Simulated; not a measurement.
Bi:
```
Bi
1.0
    3.26676     0.00000     0.00000
   -1.63338     2.82909     0.00000
    0.00000     0.00000    26.00000
Bi
1
Cartesian
  0.00000   0.00000  13.00000
```
The layer is periodic in x and y and isolated along z.

Relaxed with r²SCAN+D4. Special points in fractions of this cell's reciprocal vectors: Γ (0.000, 0.000, 0.000); M (0.500, 0.000, 0.000); K (0.333, 0.333, 0.000).

### Question
Give the nearest band energy below and above the Fermi level at Γ and at M for r²SCAN+D4 (plane waves, PAW).

### Answer
In eV from the Fermi level; the nearest level on each side; … stands for higher levels left out.

```
k        below   above
-  -----------  ------
Γ        -3.00  3.36 …
M        -4.85  0.50 …
```

Space group P6/mmm (flat triangular-type). The layer was typed in or built on a layer type; whether it exists free-standing was not checked. It is flat by the symmetry kept. The r²SCAN+D4 relaxation kept the symmetry of its start; its stability against distortions is not shown here. The pairwise dispersion correction was not fitted to metals. Spin–orbit coupling is left out wherever it is not named.

Potentials: the later of the program's two PAW sets.
